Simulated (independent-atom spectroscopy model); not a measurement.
Calculated core-loss signals from Born partial cross sections, each subshell integrated from its own tabulated edge; fine structure, white lines and giant resonances are missing. Listed are K, p, d and f edges from 35 to 3200 eV; where a pair is split by more than 0.35 of the window only the lower edge is given, and overlap of windows is ignored. Conditions: 200 keV beam, collection semi-angle 10 mrad, window 50 eV.

Q: Every element of the compound shows at least one peak. Which elements are present, and in what ratio?

| edge (eV) | relative intensity |
| --- | --- |
| 53 | 37.1 |
| 112 | 100.0 |
| 707 | 2.2 |

In this model the signal per atom, relative to the largest, is 1.00 for the peak at 53, 0.899 for the peak at 112.

A: Be₃Fe. Assignments: 53 Fe M2,3, 112 Be K, 707 Fe L2,3. Intensity over signal per atom gives Fe 37.1/1.00 ≈ 37, Be 100.0/0.899 ≈ 110, in the ratio 1 : 3.
